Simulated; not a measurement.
(Al,Tl) mixing in the structure of Al

Method: DFT PBE+D3(BJ), scalar-relativistic, plane waves, PAW. Settings: 420 eV cutoff, 8×6×6 k-mesh, Gaussian smearing of 0.10 eV, no spin polarisation.

The relaxed crystal:

```yaml
crystal:
  lattice:
    - [0.00000, 0.00000, -4.68446]
    - [-4.19838, -2.42393, 0.00000]
    - [0.00000, 4.84787, 0.00000]
  atoms:
    - { symbol: Al, position: [0.25000, 0.33333, 0.33333] }
    - { symbol: Al, position: [0.25000, 0.66667, 0.00000] }
    - { symbol: Al, position: [0.25000, 0.00000, 0.66667] }
    - { symbol: Al, position: [0.75000, 0.66667, 0.66667] }
    - { symbol: Al, position: [0.75000, 0.00000, 0.33333] }
    - { symbol: Al, position: [0.75000, 0.33333, 0.00000] }
```

Tl takes some of the 6 Al sites (atoms counted from 1 in the order above); cell and atoms are relaxed within the symmetry of each ordered start. The mixing energy is per mixed site over the two end members in this structure and cell, which needn't be the stable phases, so a gain doesn't show that the mixture is stable. These are small ordered cells, not random alloys.

Spin–orbit coupling is left out, which can shift energies with elements as heavy as these.

**Question.** Give the relaxed cell with Tl on sites 2 3 4.

**Answer.**
```yaml
crystal:
  lattice:
    - [0.00000, 0.00000, -4.23437]
    - [-5.56402, -1.96147, 0.00000]
    - [-1.08333, 5.79932, 0.00000]
  atoms:
    - { symbol: Al, position: [0.25000, 0.28278, 0.28278] }
    - { symbol: Tl, position: [0.25000, 0.71410, 0.07601] }
    - { symbol: Tl, position: [0.25000, 0.07601, 0.71410] }
    - { symbol: Tl, position: [0.75000, 0.58611, 0.58611] }
    - { symbol: Al, position: [0.75000, 0.01084, 0.33015] }
    - { symbol: Al, position: [0.75000, 0.33015, 0.01084] }
```
Mixing energy 222.6 meV/site, space group Amm2 (38).

Cost: 7 runs of about 19 core-minutes in all, on Intel Xeon Platinum 8375C (Ice Lake) (shared hosts).